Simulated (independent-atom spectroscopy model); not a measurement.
## X-ray reflectivity of Au / Al₂O₃

Simulated: specular X-ray reflectivity by Parratt recursion with Névot-Croce roughness and Henke factors; no beam divergence or background; θ is the grazing angle of incidence, not 2θ. Photon energy 6930.3 eV; layers from the top.

```
layer  density (g/cm³)  thickness (nm)  roughness of its top (nm)
   Au            16.56            19.2                       0.71
Al₂O₃             3.95       substrate                       0.95
```

(θ (°), log₁₀ R): (0.100, -0.02), (0.150, -0.03), (0.200, -0.04), (0.250, -0.05), (0.300, -0.07), (0.350, -0.09), (0.400, -0.11), (0.450, -0.13), (0.500, -0.18), (0.550, -0.25), (0.600, -0.44), (0.650, -0.88), (0.700, -0.99), (0.750, -1.24), (0.800, -1.76), (0.850, -1.67), (0.900, -1.65), (0.950, -1.99), (1.000, -2.48), (1.050, -2.31), (1.100, -2.22), (1.150, -2.42), (1.200, -2.89), (1.250, -3.03), (1.300, -2.82), (1.350, -2.83), (1.400, -3.11), (1.450, -3.53), (1.500, -3.53), (1.550, -3.37), (1.600, -3.43), (1.650, -3.70), (1.700, -4.05), (1.750, -4.05), (1.800, -3.95), (1.850, -4.02), (1.900, -4.26), (1.950, -4.55), (2.000, -4.60), (2.050, -4.54)

The reflectivity stays below one half from 0.6° on. Away from its ends the grid shows 6 minima deeper than 0.02 in log₁₀ R, and log₁₀ R is -4.5 at 2.05°.
